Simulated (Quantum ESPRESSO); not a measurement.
```xyz
3
Lattice="3.4962 0.0000 0.0000 -1.7481 3.0278 0.0000 0.0000 0.0000 16.6000" Properties=species:S:1:pos:R:3 pbc="T T T"
Te     0.0000     0.0000     1.8094
Te     0.0000     0.0000    -1.8094
W      1.7481     1.0093     0.0000
```

The layer was cut from Materials Project entry mp-1019322 and relaxed with PBEsol in a cell 16.6 Å high, with the Coulomb interaction truncated along z.

Question: What does PBE (stringent potentials; Quantum ESPRESSO, PseudoDojo norm-conserving, 107 Ry, without SOC) give for the electronic structure near the Fermi level?

Answer: The PBE gap is direct, 1.20 eV at K. The valence-band maximum lies 4.59 eV below the vacuum level. Spin-orbit coupling is left out, which matters for elements this heavy: edges can move by tenths of an eV.

This is a model layer cut from the bulk structure; whether it is stable on its own was not checked.
